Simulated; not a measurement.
Input file for the program:

Input:
```yaml
crystal:
  lattice:
    - [2.4857629242, -4.3064638743, 0.0]
    - [2.4857629242, 4.3064638743, 0.0]
    - [0.0, 0.0, 3.1111620305]
  atoms:
    - { symbol: Zr, position: [0.0, 0.0, 0.5] }
    - { symbol: Zr, position: [0.6666769022, 0.3333230978, 0.0] }
    - { symbol: Zr, position: [0.3333230978, 0.6666769022, 0.0] }
kpoints:
  mp_grid: { grid: [10, 10, 13] }
  band_path:
    path:
      - [[0.0, 0.0, 0.0], [-0.5, 0.5, 0.0], [-0.3332947836, 0.6667052164, 0.0]]  # Γ-Y-C_0
      - [[0.3332947836, 0.3332947836, 0.0], [0.0, 0.0, 0.0], [0.0, 0.0, 0.5], [0.3332947836, 0.3332947836, 0.5]]  # Σ_0-Γ-Z-A_0
      - [[-0.3332947836, 0.6667052164, 0.5], [-0.5, 0.5, 0.5], [-0.5, 0.5, 0.0]]  # E_0-T-Y
      - [[0.0, 0.0, 0.0], [0.0, 0.5, 0.0], [0.0, 0.5, 0.5], [0.0, 0.0, 0.5], [-0.5, 0.5, 0.5]]  # Γ-S-R-Z-T
    npoints: 10
basis: { xc_grid: 2 }
hamiltonian:
  xc: pbesol
  pseudopotentials: { kind: paw }
scf:
  n_extra_bands: 8
  convergence: { dr2_threshold: 0.0000000001 }
  occupations: { method: gaussian, width: 0.1 }
checkpoint: { write: metal.run }
output:
  forces: true
  stress: true
  eigenvalues: true
  cutoff_correction: 700 eV
  dos:
    e_range: [-15.0, 12.0]
    de: 0.05
    nscf_kmesh: { grid: [15, 15, 20] }
    projected: { site_lists: { cell: [Zr] } }
```

Output (shortened):

```
Pseudopotential: Zr, paw, valence charge 12
Functional definition: PBEsol
Crystal: 3 atoms, lattice volume = 66.609 Å³
Basis set: ecut = 420 eV, 1325 PW (Γ), exchange–correlation on 72×72×48 points (8 copies of the dense FFT grid, shifted against one another)
Bands: 26, of which v1, the nominal top of the filled ones, is band 18 counted from 1 (17 counted from 0)
Symmetry: 8 space group operations
Space group: Cmmm (ITA 65), of the structure as read, at distance tolerance 4.1e-5 Å
k-points: 217 of 1300
SCF iter   1: F=—  HF=-12385.970706 eV  |F-HF|=—  |Δ(HF+E_count)|=         —  Δρ=9.77e-3  dr2=1.76e-1  ethr=1.77e-3  ⟨swp⟩=4.8  Hψ=20407  notcnv=0
preconditioner: auto → none
SCF iter   2: F=—  HF=-12385.958936 eV  |F-HF|=—  |Δ(HF+E_count)|=   1.18e-2  Δρ=7.58e-3  dr2=1.15e-1  ethr=4.90e-4  ⟨swp⟩=1.0  Hψ=7378  notcnv=0
SCF iter   3: F=—  HF=-12385.942565 eV  |F-HF|=—  |Δ(HF+E_count)|=   1.64e-2  Δρ=1.77e-3  dr2=1.54e-3  ethr=3.20e-4  ⟨swp⟩=2.0  Hψ=7143  notcnv=0
SCF iter   4: F=—  HF=-12385.942419 eV  |F-HF|=—  |Δ(HF+E_count)|=   1.46e-4  Δρ=5.50e-4  dr2=4.44e-4  ethr=4.28e-6  ⟨swp⟩=2.2  Hψ=7987  notcnv=0
SCF iter   5: F=—  HF=-12385.942368 eV  |F-HF|=—  |Δ(HF+E_count)|=   5.15e-5  Δρ=2.08e-4  dr2=4.00e-5  ethr=1.23e-6  ⟨swp⟩=1.2  Hψ=5274  notcnv=0
SCF iter   6: F=—  HF=-12385.942359 eV  |F-HF|=—  |Δ(HF+E_count)|=   8.36e-6  Δρ=6.27e-5  dr2=5.15e-6  ethr=1.11e-7  ⟨swp⟩=2.6  Hψ=8037  notcnv=0
SCF iter   7: F=—  HF=-12385.942359 eV  |F-HF|=—  |Δ(HF+E_count)|=   4.81e-7  Δρ=1.75e-5  dr2=4.94e-7  ethr=1.43e-8  ⟨swp⟩=2.2  Hψ=6539  notcnv=0
SCF iter   8: F=—  HF=-12385.942359 eV  |F-HF|=—  |Δ(HF+E_count)|=   3.50e-7  Δρ=6.12e-6  dr2=6.63e-9  ethr=1.37e-9  ⟨swp⟩=2.0  Hψ=6897  notcnv=0  defer=322
SCF iter  10: F=-12385.942359 eV  HF=-12385.942359 eV  |F-HF|=0.00e0  |Δ(HF+E_count)|=  4.73e-11  Δρ=1.38e-7  dr2=9.16e-12  ethr=1.00e-12  ⟨swp⟩=7.9  Hψ=20084  notcnv=0
SCF 1 converged in 10 iterations: F = -12385.942359 eV  dr2 = 9.16e-12
NSCF: frozen V_eff on 114 k-points
NSCF: frozen V_eff on 704 k-points
SCF converged after 10 iterations
Free energy (F): -12385.942359 eV
Harris-Foulkes:  -12385.942359 eV  (|F-HF|=0.00e0)
Internal energy: -12385.929067 eV  (E = F + TS)
E sigma→0 (E₀):  -12385.935713 eV
Entropy (-TS):   -0.013292 eV (-4.431 meV/atom)
Estimated correction to a cutoff of 700 eV: -0.000952 eV
Fermi energy:    14.514530 eV
--- Per-component energies (eV) ---
  E_band       = -265.508263
  E_kinetic    = 1001.222851
  E_local      = -1827.809167  (includes V_loc(G=0)·N_el)
  E_nonlocal   = 247.333679
  E_hartree    = 565.627609
  E_xc         = -481.809324
  E_vxc        = -571.636911  (∫ρ·V_xc dr)
  E_paw        = -8701.064772  (= ΣΔE_a)
  E_vpaw       = -245.874012  (= ΣTr[D̂ρ^β])
  E_aug_tail   = 0.000070  (compensation charges beyond the density's cutoff)
  E_ewald      = -3189.927175
  E_core_change = 0.497161  (= ΣΔE_core)
  E_smearing   = -0.013292  (= −TS)
  E_closure    =  0.000000  (closes the sum)
  Σ components = -12385.942359   (vs F -12385.942359, Δ=0.00e0)
  [band-id]    e_kinetic+e_local+e_nonlocal+2·e_hartree+e_vxc+e_vpaw+e_augmentation_tail = -265.508272   (vs E_band -265.508263, Δ=-8.58e-6)
--- Forces (eV/Å), atoms counted from 1 ---
  atom   1  Zr     0.00000000     0.00000000     0.00000000
  atom   2  Zr     0.00000000     0.00047141     0.00000000
  atom   3  Zr     0.00000000    -0.00047141     0.00000000
  max |Σ_I F_I| component: 0.00e0 eV/Å
--- Stress (GPa, compression-positive) ---
       -0.043936       0.000000       0.000000
        0.000000      -0.066408       0.000000
        0.000000       0.000000       0.012526
  P = ⅓ Tr σ = -0.0326 GPa (-0.326 kbar)
--- Band table (eV; the first three rows and the last of 217) ---
  k-point 0: bands = ["-34.1494", "-33.8831", "-33.6622", "-12.3781", "-12.3772", "-12.3430", "-12.3430", "-11.8496", "-11.5499", "-11.4287", "-11.3915", "-11.3909", "8.9296", "12.0289", "14.0326", "14.0348", "14.0856", "14.0881", "14.3421", "15.3769", …
  k-point 1: bands = ["-34.1443", "-33.8806", "-33.6586", "-12.3727", "-12.3718", "-12.3334", "-12.3333", "-11.8864", "-11.5960", "-11.4662", "-11.3936", "-11.3930", "9.0671", "12.1807", "13.8647", "13.8665", "13.9819", "13.9843", "14.5651", "15.5283", …
  k-point 2: bands = ["-34.1300", "-33.8736", "-33.6484", "-12.3578", "-12.3569", "-12.3062", "-12.3062", "-11.9866", "-11.7224", "-11.5690", "-11.3998", "-11.3992", "9.4601", "12.5917", "13.4420", "13.4429", "13.7074", "13.7093", "15.2194", "15.9838", …
  k-point 216: bands = ["-34.0575", "-33.7623", "-33.6809", "-12.5756", "-12.4808", "-12.3716", "-12.1527", "-12.1449", "-11.9211", "-11.9132", "-11.6443", "-11.3539", "11.7486", "12.1371", "12.5139", "12.9732", "13.6350", "14.0595", "14.7960", "15.4383", …
```

Cost: roughly 70 core-seconds on shared cores.

Space group P6/mmm. This is a known high-pressure phase of the composition, computed here at zero pressure and temperature. Symmetry was held in the PBEsol relaxation; whether a distortion lowers the energy is not shown. The run is not spin-polarised. Point labels and valley counts follow the cell and symmetry of the run, lower than the named group. Spin–orbit coupling is left out wherever it is not named.

Potentials: the later of the program's two PAW sets.

The program is a plane-wave DFT code.
